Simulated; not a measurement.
Input:

ScBi:
```
ScBi
1.0
    0.00000     3.00529     3.00529
    3.00529     0.00000     3.00529
    3.00529     3.00529     0.00000
Sc Bi
1 1
Direct
  0.50000   0.50000   0.50000
  0.00000   0.00000   0.00000
```

This is the r²SCAN-relaxed structure.

Q: All from r²SCAN in a plane-wave PAW code, unless another level is named. Give the formation energy from the elements (no fitted shifts).

A: -860 meV/atom.

Q: Give the density of states at the Fermi level.

A: 0.15 states/eV per atom (mean over ±0.08 eV).

Space group Fm-3m (rock salt). The workflow started from a Materials Project entry (that database holds measured and hypothetical structures alike); the Crystallography Open Database copy checked does not list it. With Sc and Bi taken as one species the cell has the higher symmetry Pm-3m, so it may be an ordered model of a mixed-site phase. Whether it is the stable phase at ambient conditions was not checked. Symmetry was held in the r²SCAN relaxation; whether a distortion lowers the energy is not shown. No spin polarisation was allowed. The references are the lowest solids computed at this level, not always the standard phases. Spin–orbit coupling is left out wherever it is not named.

Potentials: the later of the program's two PAW sets.
